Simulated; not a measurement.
The slice is one period of a {100} plane through atoms; its size isn't given.

Calculation: PBEsol (plane waves to 420 eV, PAW, scalar-relativistic). Near the nuclei the fields are pseudised (PAW); where an atom keeps semicore shells as valence, they peak there.

```
|@@%*+-::..             ..::-+*%@|
|%%#*=-::..             ..::-=*#%|
|#**=--:...             ...:--=**|
|++=--::...             ...::--=+|
|----::....             ....::---|
|:::::....               ....::::|
|:::......  ...........  ......::|
|................................|
|......  ......:::::......  .....|
|        ....:::::::::....       |
|       ....::-------::....      |
|       ...::--=+++=--::...      |
|       ...:--=**#**=--:...      |
|       ..::-=*#%%%#*=-::..      |
|       ..::-+*%@@@%*+-::..      |
|       ..::-+#%@@@%#+-::..      |
|       ..::-+*%@@@%*+-::..      |
|       ..::-=*#%%%#*=-::..      |
|       ...:--=**#**=--:...      |
|       ...::--=+++=--::...      |
|       ....::-------::....      |
|        ....:::::::::....       |
|......  ......:::::......  .....|
|................................|
|:::......  ...........  ......::|
|:::::....               ....::::|
|----::....             ....::---|
|++=--::...             ...::--=+|
|#**=--:...             ...:--=**|
|%%#*=-::..             ..::-=*#%|
|@@%*+-::..             ..::-+*%@|
|@@%#+-::..             ..::-+#%@|
```
Scale: ten equal steps from -0.95 (start of ' ') to 1.75 (end of '@'), in the order ' .:-=+*#%@'. Values: log₁₀ of the valence density in e/Å³. The map has 32 points along u (one character each, u = 0 at the left) and 32 along v (v = 0 in the bottom row). The scale is logarithmic, as a density can span decades between atoms and voids.

```
|xxxx1477998642100012468997741xxx|
|xxxx2578998642110112468998752xxx|
|xxx146789976432222234679987641xx|
|01246778987654444444567898776421|
|44567788987666666666667898877654|
|67777889877777888887777789887777|
|77888898777889999999887778988887|
|99999987778999999999998777899999|
|99998877789888877788889877788999|
|88877777898877776777788987777788|
|66666678988776544456778898766666|
|44445678987764210124677898765444|
|22234679987641xxxxx1467899764322|
|0112468998752xxxxxxx257899864211|
|0012468997741xxxxxxx147799864210|
|0002468997640xxxxxxx046799864200|
|0012468997741xxxxxxx147799864210|
|0112468998752xxxxxxx257899864211|
|22234679987641xxxxx1467899764322|
|44445678987764210124677898765444|
|66666678988776544456778898766666|
|88877777898877776777788987777788|
|99998877789888877788889877788999|
|99999987778999999999998777899999|
|77888898777889999999887778988887|
|67777889877777888887777789887777|
|44567788987666666666667898877654|
|01246778987654444444567898776421|
|xxx146789976432222234679987641xx|
|xxxx2578998642110112468998752xxx|
|xxxx1477998642100012468997741xxx|
|xxxx0467998642000002468997640xxx|
```
Scale: ten equal steps from 0.13 (start of '0') to 0.51 (end of '9'), in the order '0123456789'. Values: electron localisation function (ELF). The map has 32 points along u (one character each, u = 0 at the left) and 32 along v (v = 0 in the bottom row). Points within 0.5 Å of a nucleus are blanked (x), as the pseudised field means little there.

Task: Which relaxed crystal do these maps come from?
A. hypothetical ZrSe₂ (fluorite)
B. hypothetical TaGe₂ (fluorite)
C. Ga₂Au (fluorite type, space group Fm-3m)

Result: B, hypothetical TaGe₂ (fluorite). Atoms on the slice: Ge at (0.50, 0.50); Ge at (0.00, 0.00)

All were relaxed with their symmetry unable to fall. Spin-orbit coupling is left out. TaGe2 is run without spin polarisation. TaGe2 was placed on the fluorite prototype; in this space group it isn't among the measured cells at hand, so it is a hypothetical phase, unless it forms under other conditions. ZrSe2 is run without spin polarisation. ZrSe2 was placed on the fluorite prototype; in this space group it isn't among the measured cells at hand, so it is a hypothetical phase, unless it forms under other conditions; the measured ambient cells at hand have space group No. 164.
